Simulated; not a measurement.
Cr₂Ge:
```
CELL_PARAMETERS angstrom
      3.78952     0.00000     0.00000
      0.00000     3.78952     0.00000
      0.00000     0.00000     5.85888
ATOMIC_POSITIONS crystal
  Cr 0.00000 0.00000 0.00000
  Cr 0.50000 0.50000 0.00000
  Cr 0.50000 0.00000 0.26571
  Cr 0.00000 0.50000 0.73429
  Ge 0.50000 0.00000 0.69962
  Ge 0.00000 0.50000 0.30038
```
The run is spin-polarised; directions of the spins, atom by atom: ↓ ↓ ↑ ↑ 0 0.

Relaxed with PBE. Special points in fractions of this cell's reciprocal vectors: Γ (0.000, 0.000, 0.000); X (0.000, 0.500, 0.000); M (0.500, 0.500, 0.000); Z (0.000, 0.000, 0.500); R (0.000, 0.500, 0.500); A (0.500, 0.500, 0.500).

Question: List the band energies nearest the Fermi level at these points for the unnamed program at the PBE level (PAW).

Answer: In eV from the Fermi level; about four levels below and three above (degenerate sets whole), none deeper than 8.9 eV; points with the same levels are listed once.

```csv
k,below,above
Γ ↑,-0.72 -0.71 -0.71 -0.39,0.26 0.28 0.28
X ↑,-1.10 -1.10 -0.49 -0.49,0.81 0.81 0.98 0.98
M ↑,-0.90 -0.90 -0.66 -0.66,0.03 0.03 0.71 0.71
Z ↑,-1.35 -1.35 -0.97 -0.87,0.18 0.18 0.27
R ↑,-1.61 -1.61 -1.20 -1.20,0.55 0.55 0.60 0.60
A ↑,-1.16 -1.16 -0.97 -0.97,0.32 0.32 0.37 0.37
Γ ↓,-1.38 -1.38 -0.78 -0.55 -0.55,0.14 0.19 0.69 0.69
X ↓,-1.14 -1.14 -0.20 -0.20,0.53 0.53 0.63 0.63
M ↓,-0.70 -0.70 -0.50 -0.50,0.29 0.29 1.41 1.41
Z ↓,-0.74 -0.74 -0.48 -0.48 -0.36,0.02 0.78 0.88
R ↓,-1.84 -1.84 -1.16 -1.16,0.11 0.11 0.24 0.24
A ↓,-1.08 -1.08 -0.71 -0.71,0.62 0.62 0.91 0.91
```

Space group P4/nmm. The cell is a constructed one: a structure type filled with these elements; neither database checked (COD, Materials Project) lists it. Whether it is the stable phase at ambient conditions was not checked. The cell was relaxed with PBE under the symmetry of its start; its stability against distortions is not shown here. Spin order of the final state: ferrimagnetic, chosen from 5 collinear starts compared on coarse meshes (ties went to the first, and starts can fall back to one state), and not the ground state: an antiferromagnetic order in a cell doubled along c came out slightly lower in energy. Scalar-relativistic: spin–orbit coupling is off unless named, which matters more the heavier the elements.

Potentials: the later of the program's two PAW sets.
